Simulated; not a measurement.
A starting guess for Sn:

```xyz
12
Lattice="2.4245 -6.7789 0.0000 2.4245 6.7789 0.0000 0.0000 0.0000 16.0495" Properties=species:S:1:pos:R:3 pbc="T T T"
Sn     2.4245    -3.4880     7.1438
Sn     2.4245     3.4880     8.9057
Sn     2.4245     3.4880    15.1685
Sn     2.4245    -3.4880     0.8810
Sn     2.4245     0.9668    10.5489
Sn     2.4245    -0.9668     5.5006
Sn     2.4245    -0.9668     2.5241
Sn     2.4245     0.9668    13.5254
Sn     2.4245    -6.3894     6.5702
Sn     2.4245     6.3894     9.4793
Sn     2.4245     6.3894    14.5949
Sn     2.4245    -6.3894     1.4546
```

Task: What pressure and largest force component does plane-wave PAW PBE find here?

Result: -2.6 GPa and 0.16 eV/Å.

Task: Cell and atoms are relaxed under the start's symmetry. What changes?

Result: The volume shrinks by 9.5 % and the energy changes by -38 meV/atom; space group Cmcm. Structure at the end of this first relaxation, on a coarse k-mesh:
```xyz
12
Lattice="2.3524 -6.5241 0.0000 2.3524 6.5241 0.0000 0.0000 0.0000 15.5489" Properties=species:S:1:pos:R:3 pbc="T T T"
Sn     2.3524    -3.3407     6.9226
Sn     2.3524     3.3407     8.6264
Sn     2.3524     3.3407    14.6970
Sn     2.3524    -3.3407     0.8519
Sn     2.3524     0.9200    10.2237
Sn     2.3524    -0.9200     5.3252
Sn     2.3524    -0.9200     2.4493
Sn     2.3524     0.9200    13.0996
Sn     2.3524    -6.1509     6.3669
Sn     2.3524     6.1509     9.1820
Sn     2.3524     6.1509    14.1414
Sn     2.3524    -6.1509     1.4075
```

The start of the workflow was typed in or built on a structure type; neither database checked (COD, Materials Project) lists it. It is not the phase usual at ambient conditions (space group No. 141). Symmetry was held in the PBE relaxation; whether a distortion lowers the energy is not shown. Spin–orbit coupling is left out wherever it is not named.

Potentials: the earlier of the program's two PAW sets.
